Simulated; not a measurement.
An input:

Input:
```yaml
crystal:
  lattice:
    - [3.39411, 0.0, 0.0]
    - [0.0, 3.39411, 0.0]
    - [0.0, 0.0, 3.39411]
  atoms:
    - { symbol: Pt, position: [0.0, 0.0, 0.0] }
    - { symbol: Te, position: [0.5, 0.5, 0.5] }
kpoints:
  mp_grid: { grid: [7, 7, 7] }
basis: { xc_grid: 2 }
hamiltonian:
  xc: pbesol
  pseudopotentials: { paw: { folder: ./paw }, kind: paw }
scf:
  occupations: { method: gaussian, width: 0.05 }
relax:
  f_tol: 0.02
  max_steps: 150
  cell: {}
output: { eigenvalues: true }
```

How many symmetry operations and irreducible k-points will the run report?

48 operations, 20 of 343 k-points.

With a cutoff of 420 eV, how many plane waves at Γ?

751.

It took around 4 core-seconds (rough) on shared server cores.

Space group Pm-3m (CsCl type). The start of the workflow was typed in or built on a structure type; neither database checked (COD, Materials Project) lists it. COD files the formula under space group No. 166, 194. Its standing as an ambient phase is unchecked. The PBEsol relaxation kept the symmetry of its start; its stability against distortions is not shown here. No spin polarisation was allowed. Spin–orbit coupling is left out wherever it is not named.

Potentials: the earlier of the program's two PAW sets. The files were generated under PBE; for other functionals the program regenerates the frozen cores, and for LDA and PBEsol the local potential too.

The program is a plane-wave DFT code.
